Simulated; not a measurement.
A run. Input:

Input:
```yaml
crystal:
  lattice:
    - [7.6055767635, 0.0, 0.0]
    - [-3.8027883817, 6.5866226876, 0.0]
    - [0.0, 0.0, 2.9058221718]
  atoms:
    - { symbol: Si, position: [0.1753454444, 0.7693150755, 0.25] }
    - { symbol: Si, position: [0.2306849245, 0.4060303689, 0.25] }
    - { symbol: Si, position: [0.5939696311, 0.8246545556, 0.25] }
    - { symbol: Si, position: [0.8246545556, 0.2306849245, 0.75] }
    - { symbol: Si, position: [0.7693150755, 0.5939696311, 0.75] }
    - { symbol: Si, position: [0.4060303689, 0.1753454444, 0.75] }
    - { symbol: N, position: [0.330284905, 0.0312401518, 0.25] }
    - { symbol: N, position: [0.9687598482, 0.2990447532, 0.25] }
    - { symbol: N, position: [0.7009552468, 0.669715095, 0.25] }
    - { symbol: N, position: [0.669715095, 0.9687598482, 0.75] }
    - { symbol: N, position: [0.0312401518, 0.7009552468, 0.75] }
    - { symbol: N, position: [0.2990447532, 0.330284905, 0.75] }
    - { symbol: N, position: [0.3333333333, 0.6666666667, 0.25] }
    - { symbol: N, position: [0.6666666667, 0.3333333333, 0.75] }
kpoints:
  mp_grid: { grid: [4, 4, 10] }
hamiltonian:
  xc: r2scan
  pseudopotentials: { kind: paw }
scf:
  occupations: { method: gaussian, width: 0.01 }
relax:
  f_tol: 0.01
  max_steps: 60
  cell: { stress_tol: 0.03 }
output: { eigenvalues: true }
```

Output (shortened):

```
Pseudopotential: Si, paw, valence charge 4
Pseudopotential: N, paw, valence charge 5
Functional definition: r2SCAN
Crystal: 14 atoms, lattice volume = 145.567 Å³
Basis set: ecut = 500 eV, 3695 PW (Γ), exchange–correlation on 240×240×96 points (64 copies of the dense FFT grid, shifted against one another)
Bands: 46, of which v1, the nominal top of the filled ones, is band 32 counted from 1 (31 counted from 0)
Symmetry: 12 space group operations
Space group: P63/m (ITA 176), of the structure as read, at distance tolerance 5.3e-5 Å
k-points: 24 of 160
SCF iter   1: F=—  HF=-6930.444587 eV  |F-HF|=—  |Δ(HF+E_count)|=         —  Δρ=7.85e-3  dr2=8.41e-2  dr2_τ=1.62e0  ethr=1.77e-3  ⟨swp⟩=7.2  Hψ=5708  notcnv=0  defer=17
preconditioner: auto → Resta (q_TF=auto, 2.379 Å⁻¹)
SCF iter   2: F=—  HF=-6930.856304 eV  |F-HF|=—  |Δ(HF+E_count)|=   4.12e-1  Δρ=5.62e-3  dr2=3.25e-2  dr2_τ=8.22e-4  ethr=1.31e-4  ⟨swp⟩=3.0  Hψ=2344  notcnv=0  defer=196
SCF iter   3: F=—  HF=-6930.852243 eV  |F-HF|=—  |Δ(HF+E_count)|=   4.06e-3  Δρ=8.21e-4  dr2=6.31e-4  dr2_τ=1.40e-4  ethr=5.08e-5  ⟨swp⟩=2.0  Hψ=1634  notcnv=0  defer=196
SCF iter   4: F=—  HF=-6930.852498 eV  |F-HF|=—  |Δ(HF+E_count)|=   2.55e-4  Δρ=1.86e-4  dr2=4.26e-5  dr2_τ=2.66e-6  ethr=9.86e-7  ⟨swp⟩=2.0  Hψ=1816  notcnv=0  defer=196
SCF iter   5: F=—  HF=-6930.852366 eV  |F-HF|=—  |Δ(HF+E_count)|=   1.33e-4  Δρ=7.06e-5  dr2=5.95e-6  dr2_τ=7.56e-7  ethr=6.66e-8  ⟨swp⟩=2.0  Hψ=1676  notcnv=0  defer=196
SCF iter   6: F=—  HF=-6930.852366 eV  |F-HF|=—  |Δ(HF+E_count)|=   1.26e-7  Δρ=2.27e-5  dr2=7.29e-7  dr2_τ=7.01e-8  ethr=9.29e-9  ⟨swp⟩=2.0  Hψ=1611  notcnv=0  defer=196
SCF iter   7: F=-6930.852366 eV  HF=-6930.852366 eV  |F-HF|=3.79e-9  |Δ(HF+E_count)|=   3.19e-8  Δρ=5.76e-6  dr2=5.52e-8  dr2_τ=4.31e-9  ethr=1.56e-10  ⟨swp⟩=14.0  Hψ=6272  notcnv=0
SCF 1 converged in 7 iterations: F = -6930.852366 eV  dr2 = 5.52e-8
relax step   1: F+E_penalty+E_count = -6930.85236566 eV  Δ(F+E_penalty+E_count) = +0.000e0 eV  max|allowed force component| = 1.116e-2 eV/Å  Δτ_max = 0.0000 Å  P = -0.010 GPa  Ω = 145.567 Å³  (7 SCF iters, dr2 threshold 1.00e-7 eV, accepted)
Crystal: 14 atoms, lattice volume = 145.567 Å³
iter 1 solved again at ethr=1.67e-9 eV; its pass at ethr=3.10e-3 eV (dr2=1.07e-6 eV) is discarded
SCF iter   1: F=—  HF=-6930.852375 eV  |F-HF|=—  |Δ(HF+E_count)|=         —  Δρ=3.40e-5  dr2=1.06e-6  dr2_τ=3.12e-6  ethr=1.67e-9  ⟨swp⟩=3.0  Hψ=4089  notcnv=0
preconditioner: auto → Resta (q_TF=auto, 2.379 Å⁻¹)
SCF iter   2: F=—  HF=-6930.852375 eV  |F-HF|=—  |Δ(HF+E_count)|=   3.84e-7  Δρ=1.96e-5  dr2=3.44e-7  dr2_τ=1.01e-8  ethr=1.66e-9  ⟨swp⟩=2.0  Hψ=1804  notcnv=0
SCF iter   3: F=—  HF=-6930.852375 eV  |F-HF|=—  |Δ(HF+E_count)|=   7.74e-8  Δρ=3.11e-6  dr2=1.40e-8  dr2_τ=2.68e-9  ethr=5.37e-10  ⟨swp⟩=2.9  Hψ=2004  notcnv=0
SCF iter   4: F=-6930.852375 eV  HF=-6930.852375 eV  |F-HF|=4.01e-10  |Δ(HF+E_count)|=   2.78e-9  Δρ=9.66e-7  dr2=1.90e-9  dr2_τ=1.22e-10  ethr=1.22e-11  ⟨swp⟩=5.6  Hψ=4007  notcnv=0
SCF 2 converged in 4 iterations: F = -6930.852375 eV  dr2 = 1.90e-9
relax step   2: F+E_penalty+E_count = -6930.85237547 eV  Δ(F+E_penalty+E_count) = -9.809e-6 eV  max|allowed force component| = 7.558e-3 eV/Å  Δτ_max = 0.0003 Å  P = -0.005 GPa  Ω = 145.567 Å³  energy of the carried Pulay correction = +1.711e-7 eV  (4 SCF …
Crystal: 14 atoms, lattice volume = 145.567 Å³
iter 1 solved again at ethr=2.13e-7 eV; its pass at ethr=3.10e-3 eV (dr2=1.36e-4 eV) is discarded
SCF iter   1: F=—  HF=-6930.852506 eV  |F-HF|=—  |Δ(HF+E_count)|=         —  Δρ=1.46e-6  dr2=3.89e-9  dr2_τ=3.08e-10  ethr=2.13e-7  ⟨swp⟩=5.2  Hψ=9281  notcnv=0
preconditioner: auto → Resta (q_TF=auto, 2.379 Å⁻¹)
SCF iter   2: F=—  HF=-6930.852375 eV  |F-HF|=—  |Δ(HF+E_count)|=   1.31e-4  Δρ=7.84e-7  dr2=9.61e-10  dr2_τ=1.76e-10  ethr=6.08e-12  ⟨swp⟩=3.8  Hψ=2743  notcnv=0
SCF iter   3: F=—  HF=-6930.852375 eV  |F-HF|=—  |Δ(HF+E_count)|=  2.33e-10  Δρ=4.00e-7  dr2=3.36e-10  dr2_τ=9.93e-12  ethr=1.50e-12  ⟨swp⟩=2.1  Hψ=1794  notcnv=0
SCF iter   4: F=—  HF=-6930.852375 eV  |F-HF|=—  |Δ(HF+E_count)|=  2.13e-10  Δρ=1.67e-7  dr2=6.98e-11  dr2_τ=1.48e-12  ethr=1.00e-12  ⟨swp⟩=1.1  Hψ=1106  notcnv=0
SCF iter   5: F=-6930.852375 eV  HF=-6930.852375 eV  |F-HF|=2.73e-12  |Δ(HF+E_count)|=  3.73e-11  Δρ=9.22e-8  dr2=1.48e-11  dr2_τ=7.32e-13  ethr=1.00e-12  ⟨swp⟩=5.0  Hψ=3710  notcnv=0
SCF 3 converged in 5 iterations: F = -6930.852375 eV  dr2 = 1.48e-11
relax step   3: F+E_penalty+E_count = -6930.85237547 eV  Δ(F+E_penalty+E_count) = -4.711e-10 eV  max|allowed force component| = 7.563e-3 eV/Å  Δτ_max = 0.0000 Å  P = -0.006 GPa  Ω = 145.567 Å³  stress off target by 2.19e-2 GPa  SCF on the basis re-selected at …
basis re-selected at this cell: Δ(F+E_penalty+E_count) = -4.711e-10 eV, ΔP =  0.000 GPa vs the last step
the relaxation is at rest under the 12 symmetry operations that the run kept from its start: a minimum is not shown …
SCF converged after 5 iterations
Stability not checked: this state was not tested for a lower state beside it, because too few of the mixer's solves of this state at the end of the SCF gave a …
Free energy (F): -6930.852375 eV
Harris-Foulkes:  -6930.852375 eV  (|F-HF|=2.73e-12)
Internal energy: -6930.852375 eV  (E = F + TS)
E sigma→0 (E₀):  -6930.852375 eV
Fermi energy:    10.541195 eV
--- Per-component energies (eV) ---
  E_band       = 28.563089
  E_kinetic    = 1360.325782
  E_local      = -2151.227056  (includes V_loc(G=0)·N_el)
  E_nonlocal   = 499.169245
  E_hartree    = 724.381696
  E_xc         = -804.482177
  E_vxc        = -1003.523013  (∫ρ·V_xc dr)
  E_paw        = -4153.305311  (= ΣΔE_a)
  E_vpaw       = -178.966537  (= ΣTr[D̂ρ^β])
  E_aug_tail   = 0.000167  (compensation charges beyond the density's cutoff)
  E_vtau       = 54.020960  (kinetic-family band-sum trace: ∫τ·v_τ [+ j·A + Jᵃ·Aᵃ] dr)
  E_ewald      = -2405.019607
  E_core_change = -0.695115  (= ΣΔE_core)
  E_smearing   =  0.000000  (= −TS)
  E_closure    = 0.000000  (closes the sum)
  Σ components = -6930.852375   (vs F -6930.852375, Δ=0.00e0)
  [band-id]    e_kinetic+e_local+e_nonlocal+2·e_hartree+e_vxc+e_vpaw+e_augmentation_tail+e_vtau = 28.562940   (vs E_band 28.563089, Δ=-1.50e-4)
--- Forces (eV/Å), atoms counted from 1 ---
  atom   1  Si     0.00492972     0.00588647     0.00000000
  atom   2  Si    -0.00756269     0.00132603     0.00000000
  atom   3  Si     0.00263297    -0.00721250     0.00000000
  atom   4  Si    -0.00492972    -0.00588647     0.00000000
  atom   5  Si     0.00756269    -0.00132603     0.00000000
  atom   6  Si    -0.00263297     0.00721250     0.00000000
  atom   7  N      0.00027547    -0.00723308     0.00000000
  atom   8  N      0.00612630     0.00385510     0.00000000
  atom   9  N     -0.00640177     0.00337798     0.00000000
  atom  10  N     -0.00027547     0.00723308     0.00000000
  atom  11  N     -0.00612630    -0.00385510     0.00000000
  atom  12  N      0.00640177    -0.00337798     0.00000000
  atom  13  N      0.00000000     0.00000000     0.00000000
  atom  14  N      0.00000000     0.00000000     0.00000000
  max |Σ_I F_I| component: 5.49e-18 eV/Å
--- Stress (GPa, compression-positive) ---
       -0.019274      -0.000007       0.000000
        0.000007      -0.019274       0.000000
        0.000000       0.000000       0.021921
  P = ⅓ Tr σ = -0.0055 GPa (-0.055 kbar)
--- Band table (eV; the first three rows and the last of 24) ---
  k-point 0: bands = ["-11.0621", "-9.5920", "-9.5920", "-8.9366", "-8.8003", "-8.8003", "-7.5806", "-7.2772", "-0.2444", "-0.2444", "-0.1809", "0.5097", "0.5097", "2.0696", "2.0696", "2.9443", "3.3363", "3.8782", "3.8782", "4.0455", "4.0455", "4.6329", …
  k-point 1: bands = ["-10.9394", "-9.4827", "-9.4827", "-8.8517", "-8.7077", "-8.7077", "-7.5327", "-7.2607", "-0.2262", "-0.2262", "-0.0990", "0.5341", "0.5341", "2.1167", "2.1167", "2.8186", "2.9600", "3.5320", "3.5320", "3.6222", "3.6222", "4.5015", …
  k-point 2: bands = ["-10.5807", "-9.1698", "-9.1698", "-8.6164", "-8.4516", "-8.4516", "-7.4099", "-7.2454", "-0.2946", "-0.2946", "0.1284", "0.4740", "0.4740", "1.7334", "2.1545", "2.1545", "2.7300", "2.7300", "2.7450", "2.9796", "2.9796", "3.8537", …
  k-point 23: bands = ["-8.5288", "-8.5288", "-7.9477", "-7.9477", "-7.9103", "-7.9103", "-7.2767", "-7.2767", "-1.3098", "-1.3098", "-0.8224", "-0.8224", "-0.2407", "-0.2407", "1.2887", "1.2887", "1.9323", "1.9323", "2.9198", "2.9198", "3.3839", "3.3839", …
--- Relaxed structure (2 steps of the walk, 2 accepted, 1 SCFs on fresh bases) ---
  F+E_penalty+E_count = -6930.85237547 eV   max|allowed force component| = 7.563e-3 eV/Å   (the final SCF, on the basis selected at the relaxed cell)
  cell:  # Å, volume = 145.5667 Å³
    - [7.605736667709126, -2.886812658910932e-11, 0.0]
    - [-3.8028683338295624, 6.5867611687453405, 0.0]
    - [0.0, 0.0, 2.90568686448244]
  atoms:
    - { symbol: Si, position: [0.17538326766116277, 0.7693426456665924, 0.25000000000000006] }
    - { symbol: Si, position: [0.23065735433340767, 0.40604062199457047, 0.25000000000000006] }
    - { symbol: Si, position: [0.5939593780054296, 0.8246167323388373, 0.25000000000000006] }
    - { symbol: Si, position: [0.8246167323388373, 0.2306573543334077, 0.7500000000000002] }
    - { symbol: Si, position: [0.7693426456665925, 0.5939593780054296, 0.7500000000000002] }
    - { symbol: Si, position: [0.4060406219945706, 0.17538326766116283, 0.7500000000000002] }
    - { symbol: N, position: [0.3303072582524221, 0.03125341930251955, 0.25000000000000006] }
    - { symbol: N, position: [0.9687465806974807, 0.29905383894990245, 0.25000000000000006] }
    - { symbol: N, position: [0.7009461610500978, 0.6696927417475782, 0.25000000000000006] }
    - { symbol: N, position: [0.6696927417475783, 0.9687465806974808, 0.7500000000000002] }
    - { symbol: N, position: [0.03125341930251968, 0.7009461610500978, 0.7500000000000002] }
    - { symbol: N, position: [0.29905383894990245, 0.330307258252422, 0.7500000000000002] }
    - { symbol: N, position: [0.33333333333333337, 0.6666666666666669, 0.25000000000000006] }
    - { symbol: N, position: [0.6666666666666667, 0.33333333333333337, 0.7500000000000002] }
```

Cost: roughly 80 core-seconds on shared cores.

Space group P6_3/m. The cell was relaxed with r²SCAN under the symmetry of its start.

Potentials: the later of the program's two PAW sets.

The program is a plane-wave DFT code.
